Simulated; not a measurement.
# CsHg and its competing phases

Computed with DFT PBE, scalar-relativistic, plane waves, PAW. All cells share a 420 eV cutoff and Γ-centred k meshes spaced at most about 0.3 Å⁻¹ (about 0.25 or finer for metals, 2π included). No spin polarisation.

Formation energies are uncorrected and refer to the elements' standard structures at the same level. The references include crystalline Hg.

These are static total energies at zero pressure. Spin–orbit coupling, which can matter for Hg, is left out.

The competitors are the elements and 4 reference phases of this chemical system (from databases or known types: Cs5Hg19, CsHg, CsHg2, CsHg3), relaxed at the same level; some compounds that the Crystallography Open Database lists (Cs3Hg20) aren't among them, so the margin is a lower bound.

The candidate was reached from: random sheet. Only a and b repeat, and vacuum parts the sheet from its images along c.

```xyz
2
Lattice="5.5557 0.1410 0.0000 -0.1417 5.5557 0.0000 0.0000 0.0000 23.8000" Properties=species:S:1:pos:R:3 pbc="T T F"
Cs    0.0000    0.0000    7.0000
Hg    2.7070    2.8484    7.0000
```

Question: Is it stable, and against what?

Answer: Not the lowest form: another structure of the same formula lies lower. Its formation energy is 0.025 eV/atom. The lowest competing phase at this composition is this:

| phase | space group | source | share of atoms | ΔE_f (eV/atom) |
| --- | --- | --- | --- | --- |
| CsHg | P-1 (No. 2) | Materials Project | 1.0000 | -0.248 |

The candidate lies 0.27 eV/atom above this phase. Its margin to the true hull is at least that. The rivals are bulk phases, so the margin includes the cost of making a free sheet.
